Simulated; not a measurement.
Here is the system:

Ru (fcc (Cu type), Fm-3m), a = b = c = 3.7682 Å, α = β = γ = 90.00°; the cell used has 1 atom.

This is the PBEsol-relaxed structure.

Question: All from DFT-PBEsol with PAW potentials, unless another level is named. Estimate the Young's modulus.

Answer: 514 GPa.

Question: And the elastic constants (relaxed ions, GPa)?

Answer: C11 = 522, C12 = 251, C44 = 272.

The workflow started from an entry of the Crystallography Open Database (COD), which files this formula under 2 space groups. It is not the phase usual at ambient conditions (space group No. 194). The cell was relaxed with PBEsol under the symmetry of its start; its stability against distortions is not shown here. No spin polarisation was allowed. As this level gives no gap, shear constants depend on the k-mesh and smearing (Fermi–Dirac, 0.1 eV here). On the denser mesh and wider smearing of the elastic run this cell carries a stress of 0.3 GPa.

Potentials: the later of the program's two PAW sets.
